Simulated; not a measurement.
## How far is this CaCl2 from the hull?

These are results of DFT PBE, scalar-relativistic, plane waves, PAW, not measurements. Settings: cutoff 420 eV, Γ-centred meshes spaced at most about 0.3 Å⁻¹ (2π included), Gaussian smearing. No spin polarisation.

The zero of energy is the elements' standard structures at the same level (Cl₂ as a molecule); no fitted shifts are applied.

These are static total energies at zero pressure. No dispersion correction is applied, so the spacing and binding between layers, chains or molecules are poorly described (P4/mmm), and this can change margins and order among such cells.

The competitors are the elements and 2 reference phases of this chemical system (from databases or known types: CaCl, CaCl2), relaxed at the same level; other known phases may be missing.

The candidate was reached from: ordered vacancies on the cation sites of caesium chloride.

```yaml
crystal:
  lattice:
    - [3.50568, 0.00000, 0.00000]
    - [0.00000, 3.50568, 0.00000]
    - [0.00000, 0.00000, 7.54053]
  atoms:
    - { symbol: Ca, position: [0.00000, 0.00000, 0.00000] }
    - { symbol: Cl, position: [0.50000, 0.50000, 0.20618] }
    - { symbol: Cl, position: [0.50000, 0.50000, 0.79382] }
```

Question: Is it stable, and against what?

Answer: Not the lowest form: another structure of the same formula lies lower. Its formation energy is -2.201 eV/atom. The lowest competing phase at this composition is this:

```csv
phase,space group,source,share of atoms,ΔE_f (eV/atom)
CaCl2,Pnnm (No. 58),COD,1.0000,-2.449
```

The candidate lies 0.25 eV/atom above this phase. The candidate matches no cell in the subsets of the Crystallography Open Database and the Materials Project at hand. The margin is far too high for a likely synthesis. Checks: imaginary modes on a 2×2×1 q mesh (to 64i cm⁻¹). So it is a saddle point, neither stable nor metastable.
